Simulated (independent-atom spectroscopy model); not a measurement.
**X-ray reflectivity of SiC / SrTiO₃**

Simulated: specular X-ray reflectivity by Parratt recursion with Névot-Croce roughness and Henke factors; no beam divergence or background; θ is the grazing angle of incidence, not 2θ. Photon energy 17479.3 eV; layers from the top.

| layer | density (g/cm³) | thickness (nm) | roughness of its top (nm) |
| --- | --- | --- | --- |
| SiC | 2.99 | 15.7 | 0.41 |
| SrTiO₃ | 5.12 | substrate | 0.62 |

(θ (°), log₁₀ R): (0.080, 0.00), (0.110, -0.01), (0.140, -0.48), (0.170, -1.07), (0.200, -1.78), (0.230, -3.26), (0.260, -2.35), (0.290, -2.39), (0.320, -2.95), (0.350, -3.79), (0.380, -3.17), (0.410, -3.13), (0.440, -3.56), (0.470, -4.31), (0.500, -3.84), (0.530, -3.71), (0.560, -4.01), (0.590, -4.66), (0.620, -4.44), (0.650, -4.23), (0.680, -4.41), (0.710, -4.93), (0.740, -4.98), (0.770, -4.72), (0.800, -4.80), (0.830, -5.19), (0.860, -5.43), (0.890, -5.21), (0.920, -5.21), (0.950, -5.48), (0.980, -5.78), (1.010, -5.67), (1.040, -5.62), (1.070, -5.80), (1.100, -6.09), (1.130, -6.11), (1.160, -6.05), (1.190, -6.16), (1.220, -6.40), (1.250, -6.50), (1.280, -6.47), (1.310, -6.54), (1.340, -6.72), (1.370, -6.87), (1.400, -6.89), (1.430, -6.94), (1.460, -7.08), (1.490, -7.24), (1.520, -7.30), (1.550, -7.35)

The reflectivity stays below one half from 0.14° on. Away from its ends the grid shows 9 minima deeper than 0.02 in log₁₀ R, and log₁₀ R is -7.3 at 1.55°.
